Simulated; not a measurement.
ZrS₂:
```cif
data_S2Zr
_chemical_formula_sum 'Zr1 S2'
_space_group_name_H-M_alt 'P-3m1'
_space_group_IT_number 164
_space_group_name_Hall '-P 3 2"'
_cell_length_a 3.69146
_cell_length_b 3.69146
_cell_length_c 6.09850
_cell_angle_alpha 90.000
_cell_angle_beta 90.000
_cell_angle_gamma 120.000
loop_
_atom_site_label
_atom_site_type_symbol
_atom_site_symmetry_multiplicity
_atom_site_Wyckoff_symbol
_atom_site_fract_x
_atom_site_fract_y
_atom_site_fract_z
_atom_site_occupancy
Zr1 Zr 1 a 0.00000 0.00000 0.00000 1
S1 S 2 d 0.33333 0.66667 0.23557 1
```

This is the r²SCAN-relaxed structure.

### Question
All from r²SCAN in a plane-wave PAW code, unless another level is named. Estimate the band gap.

### Answer
1.37 eV (indirect).

### Question
Give the formation energy from the elements (no fitted shifts).

### Answer
-1.80 eV/atom.

### Question
Next, the smallest direct gap on the standard path?

### Answer
2.00 eV.

### Question
What about the conduction-band minimum?

### Answer
at L (3 equivalent valleys).

### Question
Give the valence-band maximum.

### Answer
on the K–Γ line, 78 % of the way from K.

The r²SCAN relaxation kept the symmetry of its start. No spin polarisation was allowed. A crystal of weakly bound layers computed without a dispersion correction: the cell and the soft elastic constants depend strongly on that. The references are the lowest solids computed at this level, not always the standard phases. Spin–orbit coupling is left out wherever it is not named.

Potentials: the earlier of the program's two PAW sets.
